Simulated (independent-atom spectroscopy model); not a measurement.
**Sc₂CCl₂: X-ray fluorescence**

Material: Sc₂CCl₂, density 2.775 g/cm³ (from a DFT-relaxed cell). Simulated primary fluorescence of a thick homogeneous sample (Sherman equation, xraylib cascade cross sections); no secondary enhancement or detector response. Only a fixed set of main lines is modelled (Kα, Kβ; from Sc Lℓ, Lη, Lα, Lβ1-4,6,15, Lγ1-3; from Gd Mα and Mβ, which are rough), and Siegbahn partners within 80 eV are merged at their weighted mean. Lines under 1 keV or 0.3 % are left out.

Conditions: 8.048 keV photons, incidence 30°, take-off 60° from the surface.

```
energy (keV)  assignment  relative intensity  depth (μm)
       2.622    Cl Kα1,2                25.8         5.6
       2.816    Cl Kβ1,3                 2.3         6.3
       4.089    Sc Kα1,2               100.0         5.4
       4.460    Sc Kβ1,3                14.6         6.2
```

The depth is the 1/e sampling depth of each line in this geometry.

Question: How do the shares of the listed intensity compare with the atomic fractions?

Answer: Sc: 80.3 % of the intensity, 40.0 % of the atoms; Cl: 19.7 % of the intensity, 40.0 % of the atoms. Excitation, fluorescence yield and absorption in the matrix differ from line to line. No peak is listed for C (not excited, outside the range or under the cut).
